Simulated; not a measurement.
K3BrO (anti-perovskite, Pm-3m), a = b = c = 5.1910 Å, α = β = γ = 90.00°.

Relaxed with r²SCAN. 

Q: HSE06 on this cell (PAW) gives a gap of 2.15 eV. What does r²SCAN give?

A: 1.36 eV.

Cost on shared cores: the r²SCAN run (SCF on a 6×6×6 mesh, then bands and DOS) around 90 core-seconds (rough), the HSE06 run (SCF on 3×3×3, then a few points) roughly 120 core-seconds; the tasks are unlike.

The first step of the workflow began from a Materials Project structure, measured or hypothetical; the Crystallography Open Database copy checked does not list it. Its standing as an ambient phase is unchecked. The r²SCAN relaxation kept the symmetry of its start; whether a distortion lowers the energy is not shown. Spin–orbit coupling is left out wherever it is not named.

Potentials: the later of the program's two PAW sets.

The program is a plane-wave DFT code.
